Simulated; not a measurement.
Input file for the program:

Input:
```yaml
crystal:
  lattice:
    - [3.987670207, 0.0, 0.0]
    - [-1.9938351035, 3.4534237012, 0.0]
    - [0.0, 0.0, 39.0]
  periodic: [true, true, false]
  atoms:
    - { symbol: Se, position: [0.6666666667, 0.3333333333, 0.4159542] }
    - { symbol: Ga, position: [0.0, 0.0, 0.4304712] }
    - { symbol: Se, position: [0.0, 0.0, 0.4906609] }
    - { symbol: Bi, position: [0.3333333333, 0.6666666667, 0.5421705] }
    - { symbol: Se, position: [0.6666666667, 0.3333333333, 0.5840458] }
kpoints:
  mp_grid: { grid: [12, 12, 1] }
basis: { xc_grid: 2 }
hamiltonian:
  xc: pbe
  pseudopotentials: { kind: paw }
scf:
  occupations: { method: gaussian, width: 0.05 }
relax:
  f_tol: 0.02
  max_steps: 150
  cell: {}
output:
  eigenvalues: true
```

Output (shortened):

```
Pseudopotential: Se, paw, valence charge 16
Pseudopotential: Ga, paw, valence charge 13
Pseudopotential: Bi, paw, valence charge 15
Functional definition: PBE
Crystal: 5 atoms, lattice volume = 537.073 Å³
Basis set: ecut = 420 eV, 10595 PW (Γ), exchange–correlation on 54×54×540 points (8 copies of the dense FFT grid, shifted against one another)
Bands: 46, of which v1, the nominal top of the filled ones, is band 38 counted from 1 (37 counted from 0)
Symmetry: 6 space group operations
Space group: P3m1 (ITA 156), of the structure as read, at distance tolerance 8.1e-5 Å
k-points: 19 of 144 (time reversal used)
the last iteration of the SCF fills more bands at one k-point than at another …
SCF 1 converged in 10 iterations: F = -32588.249346 eV  dr2 = 1.81e-10
relax step   1: F+E_penalty+E_count = -32588.24934640 eV  Δ(F+E_penalty+E_count) = +0.000e0 eV  max|allowed force component| = 2.051e0 eV/Å  Δτ_max = 0.0000 Å  P = +5.886 N/m  Ω = 537.073 Å³  fix = [c, alpha, beta]  reactions: c +0.000 N/m  (10 SCF iters, dr2 …
Crystal: 5 atoms, lattice volume = 545.472 Å³
Basis set: ecut = 420 eV, 10775 PW (Γ), exchange–correlation on 54×54×540 points (8 copies of the dense FFT grid, shifted against one another)
the search or the solves at the SCF's close seem to have found levels that the self-consistency loop had missed (the run counts 2) …
SCF 2 converged in 8 iterations: F = -32588.768952 eV  dr2 = 1.14e-7
relax step   2: F+E_penalty+E_count = -32588.76895233 eV  Δ(F+E_penalty+E_count) = -5.196e-1 eV  max|allowed force component| = 9.871e-1 eV/Å  Δτ_max = 0.1967 Å  P = +2.503 N/m  Ω = 545.472 Å³  energy of the carried Pulay correction = -3.263e-4 eV  fix = [c, …
Crystal: 5 atoms, lattice volume = 550.206 Å³
Basis set: ecut = 420 eV, 10799 PW (Γ), exchange–correlation on 54×54×540 points (8 copies of the dense FFT grid, shifted against one another)
SCF 3 converged in 10 iterations: F = -32588.909802 eV  dr2 = 1.02e-7
relax step   3: F+E_penalty+E_count = -32588.90980151 eV  Δ(F+E_penalty+E_count) = -1.408e-1 eV  max|allowed force component| = 2.071e-1 eV/Å  Δτ_max = 0.1984 Å  P = +0.314 N/m  Ω = 550.206 Å³  energy of the carried Pulay correction = -5.080e-4 eV  fix = [c, …
Crystal: 5 atoms, lattice volume = 557.653 Å³
Basis set: ecut = 420 eV, 10883 PW (Γ), exchange–correlation on 54×54×540 points (8 copies of the dense FFT grid, shifted against one another)
SCF 4 converged in 8 iterations: F = -32588.917709 eV  dr2 = 3.95e-8
relax step   4: F+E_penalty+E_count = -32588.91770915 eV  Δ(F+E_penalty+E_count) = -7.908e-3 eV  max|allowed force component| = 1.087e-1 eV/Å  Δτ_max = 0.0562 Å  P = +0.087 N/m  Ω = 557.653 Å³  energy of the carried Pulay correction = -7.907e-4 eV  fix = [c, …
Crystal: 5 atoms, lattice volume = 557.235 Å³
SCF 5 converged in 6 iterations: F = -32588.918501 eV  dr2 = 3.17e-7
relax step   5: F+E_penalty+E_count = -32588.91850115 eV  Δ(F+E_penalty+E_count) = -7.920e-4 eV  max|allowed force component| = 1.579e-2 eV/Å  Δτ_max = 0.0076 Å  P = +0.051 N/m  Ω = 557.235 Å³  energy of the carried Pulay correction = -7.749e-4 eV  fix = [c, …
Crystal: 5 atoms, lattice volume = 557.535 Å³
SCF 6 converged in 7 iterations: F = -32588.918519 eV  dr2 = 6.80e-10
relax step   6: F+E_penalty+E_count = -32588.91851857 eV  Δ(F+E_penalty+E_count) = -1.743e-5 eV  max|allowed force component| = 1.344e-3 eV/Å  Δτ_max = 0.0008 Å  P = +0.011 N/m  Ω = 557.535 Å³  energy of the carried Pulay correction = -7.862e-4 eV  fix = [c, …
Crystal: 5 atoms, lattice volume = 557.535 Å³
Basis set: ecut = 420 eV, 10883 PW (Γ), exchange–correlation on 60×60×540 points (8 copies of the dense FFT grid, shifted against one another)
SCF 7 converged in 11 iterations: F = -32588.919226 eV  dr2 = 4.68e-12
relax step   7: F+E_penalty+E_count = -32588.91922639 eV  Δ(F+E_penalty+E_count) = -7.078e-4 eV  max|allowed force component| = 1.253e-3 eV/Å  Δτ_max = 0.0000 Å  P = +0.006 N/m  Ω = 557.535 Å³  fix = [c, alpha, beta]  reactions: c +0.000 N/m  stress off …
SCF converged after 11 iterations
Free energy (F): -32588.919226 eV
Harris-Foulkes:  -32588.919226 eV  (|F-HF|=2.43e-8)
Internal energy: -32588.919226 eV  (E = F + TS)
E sigma→0 (E₀):  -32588.919226 eV
Entropy (-TS):    0.000000 eV ( 0.000 meV/atom)
Fermi energy:    -5.396212 eV
--- Per-component energies (eV) ---
  E_band       = -2346.092821
  E_kinetic    = 769.308434
  E_local      = -256913.483029  (includes V_loc(G=0)·N_el)
  E_nonlocal   = -799.133045
  E_hartree    = 127567.644369
  E_xc         = -531.739020
  E_vxc        = -494.715345  (∫ρ·V_xc dr)
  E_paw        = -18387.163225  (= ΣΔE_a)
  E_vpaw       = -43.356522  (= ΣTr[D̂ρ^β])
  E_aug_tail   = -0.002342  (compensation charges beyond the density's cutoff)
  E_ewald      = 115705.648633
  E_smearing   =  0.000000  (= −TS)
  E_closure    = 0.000000  (closes the sum)
  Σ components = -32588.919226   (vs F -32588.919226, Δ=0.00e0)
--- Forces (eV/Å), atoms counted from 1 ---
  atom   1  Se     0.00000000     0.00000000     0.00000535
  atom   2  Ga     0.00000000     0.00000000    -0.00033376
  atom   3  Se     0.00000000     0.00000000     0.00111553
  atom   4  Bi     0.00000000     0.00000000    -0.00125335
  atom   5  Se     0.00000000     0.00000000     0.00046617
  max |Σ_I F_I| component: 6.97e-8 eV/Å
--- 2D stress c σ (N/m, compression-positive) ---
        0.006208       0.000000       0.000000
        0.000000       0.006208       0.000000
        0.000000       0.000000       0.000000
  P = ½ c Tr σ = 0.0062 N/m
--- Band table (eV; the first three rows and the last of 19) ---
  k-point 0: bands = ["-53.2581", "-53.2581", "-53.1762", "-53.1762", "-53.1492", "-52.2473", "-52.2355", "-52.2355", "-52.2336", "-52.2329", "-52.2329", "-52.2007", "-52.2007", "-52.0779", "-52.0779", "-28.0996", "-28.0996", "-28.0657", "-28.0556", …
  k-point 1: bands = ["-53.2581", "-53.2581", "-53.1762", "-53.1762", "-53.1492", "-52.2473", "-52.2355", "-52.2355", "-52.2336", "-52.2329", "-52.2329", "-52.2007", "-52.2007", "-52.0779", "-52.0779", "-28.1003", "-28.0974", "-28.0645", "-28.0570", …
  k-point 2: bands = ["-53.2581", "-53.2581", "-53.1762", "-53.1762", "-53.1491", "-52.2472", "-52.2355", "-52.2354", "-52.2336", "-52.2329", "-52.2329", "-52.2007", "-52.2007", "-52.0779", "-52.0779", "-28.1025", "-28.0915", "-28.0618", "-28.0600", …
  k-point 18: bands = ["-53.2580", "-53.2580", "-53.1763", "-53.1762", "-53.1490", "-52.2472", "-52.2355", "-52.2354", "-52.2335", "-52.2328", "-52.2328", "-52.2008", "-52.2007", "-52.0778", "-52.0778", "-28.0948", "-28.0862", "-28.0667", "-28.0660", …
  ° read free of the cell's end (the report's vacuum.weakly_bound_levels)
--- Relaxed structure (6 steps of the walk, 6 accepted, 1 SCFs on fresh bases) ---
  F+E_penalty+E_count = -32588.91922639 eV   max|allowed force component| = 1.253e-3 eV/Å   (the final SCF, on the basis selected at the relaxed cell)
  cell:  # Å, volume = 557.5351 Å³
    - [4.062922085248736, 0.0, -3.3766640473430486e-127]
    - [-2.031461042624368, 3.5185937394222506, 5.504690833783891e-128]
    - [-3.302427006495123e-126, -1.28500463630235e-126, 39.0]
  atoms:
    - { symbol: Se, position: [0.6666666666666667, 0.33333333333333337, 0.407071978108248] }
    - { symbol: Ga, position: [-2.3684757860264058e-17, -1.4802973661453345e-17, 0.43391305821641823] }
    - { symbol: Se, position: [-2.3684757860264058e-17, -1.4802973661453345e-17, 0.4942193831314978] }
    - { symbol: Bi, position: [0.33333333333333337, 0.6666666666666669, 0.5430993276301139] }
    - { symbol: Se, position: [0.6666666666666667, 0.33333333333333337, 0.5849988529137219] }
```

Cost: very roughly 13 core-minutes on shared cores.

The layer was typed in or built on a layer type; whether it exists free-standing was not checked. Symmetry was held in the PBE relaxation; its stability against distortions is not shown here. Spin–orbit coupling is left out wherever it is not named.

Potentials: the later of the program's two PAW sets.

The program is a plane-wave DFT code.
